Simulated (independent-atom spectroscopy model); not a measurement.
## X-ray reflectivity of LiNbO₃ / SiO₂

Calculated: specular X-ray reflectivity by Parratt recursion with Névot-Croce roughness and Henke factors; no beam divergence or background; θ is the grazing angle of incidence, not 2θ. Photon energy 17479.3 eV; layers from the top.

| layer | density (g/cm³) | thickness (nm) | roughness of its top (nm) |
| --- | --- | --- | --- |
| LiNbO₃ | 4.39 | 17.8 | 0.95 |
| SiO₂ | 2.2 | substrate | 0.97 |

```
θ (°)  log₁₀ R
 0.08    -0.01
 0.11    -0.04
 0.14    -0.33
 0.17    -1.86
  0.2    -1.59
 0.23    -1.91
 0.26    -2.98
 0.29    -2.65
 0.32    -2.70
 0.35    -3.39
 0.38    -3.75
 0.41    -3.44
 0.44    -3.74
 0.47    -4.61
  0.5    -4.37
 0.53    -4.30
 0.56    -4.79
 0.59    -5.50
 0.62    -5.11
 0.65    -5.22
 0.68    -5.87
 0.71    -6.24
 0.74    -5.96
 0.77    -6.22
  0.8    -7.00
 0.83    -7.03
 0.86    -6.91
 0.89    -7.31
 0.92    -8.11
 0.95    -7.93
 0.98    -7.97
 1.01    -8.50
```

The reflectivity stays below one half from 0.14° on. Away from its ends the grid shows 8 minima deeper than 0.02 in log₁₀ R, and log₁₀ R is -8.5 at 1.01°. Above the critical angle this step would barely resolve the fastest fringes.
